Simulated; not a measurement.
Input and command of a plane-wave DFT calculation:

```yaml
crystal:
  lattice:
    - [2.0435853925, -5.9783069978, 0.0]
    - [2.0435853925, 5.9783069978, 0.0]
    - [0.0, 0.0, 8.6478260314]
  atoms:
    - { symbol: Te, position: [0.3877804122, 0.6122195878, 0.046572599] }
    - { symbol: Te, position: [0.6122195878, 0.3877804122, 0.546572599] }
    - { symbol: Te, position: [0.6122195878, 0.3877804122, 0.953427401] }
    - { symbol: Te, position: [0.3877804122, 0.6122195878, 0.453427401] }
    - { symbol: Au, position: [0.9080413907, 0.0919586093, 0.25] }
    - { symbol: Au, position: [0.0919586093, 0.9080413907, 0.75] }
    - { symbol: Cl, position: [0.161394232, 0.838605768, 0.25] }
    - { symbol: Cl, position: [0.838605768, 0.161394232, 0.75] }
    - { symbol: Mg, position: [0.5625, 0.4375, 0.25] }
basis:
  ecutwfc: 420
kpoints:
  mp_grid: { grid: [6, 6, 2] }
hamiltonian:
  xc: pbe
  dispersion: d3bj
scf:
  occupations: { method: gaussian, width: 0.1 }
output:
  forces: true
  stress: true
  eigenvalues: true
```

```bash
dft run input.yaml --threads 2 --pin off --max-ram 5120MiB --backend cpu --events-out ev --progress --plain --runs-dir out
```

Processor: Arm Neoverse V1, 2 threads, on a host shared with other jobs.

Estimate time, memory and problem size.

About 24 s on 2 threads of Arm Neoverse V1, with other jobs on the host, peak memory 0.7 GiB. It solves 76 bands at 26 k points (the mesh reduced by the symmetry that the task leaves, which can be less than the crystal's) with about 4109 plane waves, in 8 SCF iterations.
